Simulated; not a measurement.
CaCrF₆: single run

Input:

```yaml
crystal:
  lattice:
    - [2.63534311, 1.52151554, 4.65992471]
    - [-2.63534311, 1.52151554, 4.65992471]
    - [0.0, -3.04303108, 4.65992471]
  atoms:
    - { symbol: Cr, position: [0.0, 0.0, 0.0], spin: 1.8 }
    - { symbol: Ca, position: [0.5, 0.5, 0.5] }
    - { symbol: F, position: [0.22, 0.63, 0.925] }
    - { symbol: F, position: [0.925, 0.22, 0.63] }
    - { symbol: F, position: [0.63, 0.925, 0.22] }
    - { symbol: F, position: [0.78, 0.37, 0.075] }
    - { symbol: F, position: [0.075, 0.78, 0.37] }
    - { symbol: F, position: [0.37, 0.075, 0.78] }
kpoints:
  mp_grid: { grid: [4, 4, 4], shift: [0, 0, 0] }
magnetization:
  spin_polarized: true
scf:
  occupations: { method: fermi_dirac }
  convergence: { dr2_threshold: 1.0e-05 }
hamiltonian:
  pseudopotentials: { kind: paw }
  xc: r2scan
  hubbard: { projectors: atomic, sites: [{ species: Cr, l: d, u_eff: 4.34 }] }
basis:
  ecutwfc: 500
  xc_grid: 3
output:
  forces: true
  stress: true
  eigenvalues: true
  write_density: true
  write_potential: true
  elf: true
  volumetric_format: npy
```

Run with:

```bash
dft run input.yaml --threads 1 --pin off --max-ram 2560MiB --backend cpu --events-out ev --progress --plain --runs-dir out
```

Origin of the cell: a database entry, scaled a little.

The smearing width isn't typed, so it takes its default of 0.1 eV.

Output (shortened):

```
Warning: crystal.lattice misses the space group found at crystal.symmetry.tolerance 1.0e-5 in a digit that the deck types, which is why this is a warning: making the lattice exact moves one o […]
Warning: scf.convergence.dr2_threshold = 1e-5 eV is looser than this run's default, which is 1e-7 eV or tighter. The error in the forces grows as the threshold's square root, so leave the key […]
Warning: output.stress: scf.convergence.dr2_threshold = 1e-5 eV is looser than the 8e-10 eV advised for a printed stress (1e-10 eV for each atom of the cell: 8). What an SCF threshold leaves […]
Pseudopotentials: kind: paw
Pseudopotential: Cr, paw, valence charge 14, recommended cutoff 500 eV (meta_gga), Cr.paw
Pseudopotential: Ca, paw, valence charge 10, recommended cutoff 500 eV (meta_gga), Ca.paw
Pseudopotential: F, paw, valence charge 7, recommended cutoff 500 eV (meta_gga), F.paw
Functional definition: r2SCAN
  exchange = r2scan_x(k0 = k0, k1 = k1, a1 = a1)
  correlation = r2scan_c
Crystal: 8 atoms, lattice volume = 112.110 Å³
[… 16 lines left out …]
Initial density: superposition of atomic densities (chi_scale 0.1, normalization cell, long waves kept (reshape's long-wave potential 0.01 eV rms))
Starting moments: Σ|m| = 1.8 μB on 1 of 8 sites
Functional: x = r2scan, c = r2scan; τ floored in thin density (d = 2e-4 eV/Å³)
SCF iter   1: F=—  HF=-10069.260631 eV  Δρ=7.18e-2  dr2=1.25e1  dr2_τ=8.26e-2  dr2_m=6.95e-1  M=2.000 μB ∫|m|=2.859 μB  defer=6
SCF iter   2: F=—  HF=-10067.850084 eV  Δρ=2.35e-2  dr2=3.79e0  dr2_τ=4.12e-2  dr2_m=1.38e-2  M=2.000 μB ∫|m|=2.782 μB  defer=42  κ⁻¹=1.0e0(r=1)
SCF iter   3: F=—  HF=-10067.965687 eV  Δρ=1.72e-2  dr2=2.33e0  dr2_τ=1.03e-2  dr2_m=6.51e-3  M=2.000 μB ∫|m|=2.844 μB  defer=51  κ⁻¹=2.8e-2(r=2)
SCF iter   4: F=—  HF=-10067.531920 eV  Δρ=7.77e-3  dr2=3.55e-1  dr2_τ=9.97e-3  dr2_m=4.45e-3  M=2.000 μB ∫|m|=2.912 μB  defer=63  κ⁻¹=1.3e-3(r=3)
[… 8 lines left out …]
SCF iter  13: F=—  HF=-10067.929168 eV  Δρ=5.22e-4  dr2=3.51e-4  dr2_τ=6.00e-6  dr2_m=2.43e-5  M=2.000 μB ∫|m|=2.461 μB  defer=90  κ⁻¹=6.6e-4(r=7)
SCF iter  14: F=—  HF=-10067.929468 eV  Δρ=1.35e-4  dr2=5.78e-5  dr2_τ=1.11e-6  dr2_m=2.30e-7  M=2.000 μB ∫|m|=2.471 μB  defer=90  κ⁻¹=9.6e-5(r=8)
SCF iter  15: F=—  HF=-10067.929473 eV  Δρ=1.05e-4  dr2=1.85e-5  dr2_τ=3.06e-7  dr2_m=1.69e-6  M=2.000 μB ∫|m|=2.472 μB  defer=90  κ⁻¹=5.4e-5(r=8)
SCF iter  16: F=-10067.929482 eV  HF=-10067.929477 eV  Δρ=4.27e-5  dr2=5.20e-6  dr2_τ=1.06e-7  dr2_m=1.44e-7  M=2.000 μB ∫|m|=2.468 μB
an SCF along what the orbitals of the run's state read of its open shells (or to have them read: on a GPU, or by another smearing), with 4 of the crystal's symmetry operations given up (36 k- […]
this state was not tested for a lower state beside it, because the mixer in use, unlike msr1, does not test its closes by its own steps (another_mixer; see scf.mixing.algorithm and scf.lower_state_search)
SCF converged after 16 iterations
Magnetization: 2.0000 μB (34.0000 up, 32.0000 down)
Absolute magnetization: 2.4746 μB (∫|ρ↑−ρ↓|, with the PAW one-centre terms)
Spin contamination: 0.0629 ħ² per cell (⟨S²⟩ above its minimum at these occupations)
Per-site moments (μB) at R_I (Å): [(1.811337, 0.773576), (0.000982, 0.933806), (-0.030487, 0.773576), (-0.030487, 0.773576), (-0.030487, 0.773576), (-0.030487, 0.773576), (-0.030487, 0.773576), (-0.030487, 0.773576)]
Free energy (F): -10067.929482 eV
[… 29 lines left out …]
  atom   5  F      0.406950     0.654394     0.287477
  atom   6  F      0.770196    -0.025232    -0.287477
  atom   7  F     -0.363247     0.679626    -0.287477
  atom   8  F     -0.406950    -0.654394    -0.287477
  max |Σ_I F_I| component: 0.00e0 eV/Å
--- Stress (GPa, compression-positive) ---
       -4.823067      -0.000074      -0.000000
        0.000074      -4.823067       0.000000
       -0.000000       0.000000      -2.067558
  P = ⅓ Tr σ = -3.9046 GPa (-39.046 kbar)
Occupation matrices written to <dir>
```

Caveats: one start, so the magnetic state may not be the lowest; settings drawn outside the advised range, so the result may not be the system's; the SCF threshold is loose for forces; the SCF threshold is looser than advised for a stress.

The run took 3.7 min on 1 thread of Intel(R) Xeon(R) Platinum 8488C (Sapphire Rapids), with other jobs on the host, peak memory 1.4 GiB, from the program's own first density.
